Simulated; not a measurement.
CdF2:
```cif
data_CdF2
_chemical_formula_sum 'Cd1 F2'
_space_group_name_H-M_alt 'P 1'
_space_group_IT_number 1
_cell_length_a 3.81022
_cell_length_b 3.81022
_cell_length_c 3.81022
_cell_angle_alpha 60.000
_cell_angle_beta 60.000
_cell_angle_gamma 60.000
loop_
_space_group_symop_operation_xyz
  'x, y, z'
loop_
_atom_site_label
_atom_site_type_symbol
_atom_site_fract_x
_atom_site_fract_y
_atom_site_fract_z
_atom_site_occupancy
Cd1 Cd 0.00000 0.00000 0.00000 1
F1 F 0.25000 0.25000 0.25000 1
F2 F 0.75000 0.75000 0.75000 1
```

Relaxed with r²SCAN.

Question: Decompose the optical modes at the zone centre into irreducible representations, and say which are infrared and Raman allowed.

Answer: Point group m-3m: Γ_opt = T1u + T2g. Infrared: T1u. Raman: T2g.

Question: Assign frequencies (DFPT, plane-wave PAW r²SCAN; without the LO–TO term).

Answer: T1u 224, T2g 313 cm⁻¹.

Space group Fm-3m (fluorite). The r²SCAN relaxation kept the symmetry of its start; phonons on a q-mesh show no instability.

Potentials: the later of the program's two PAW sets.
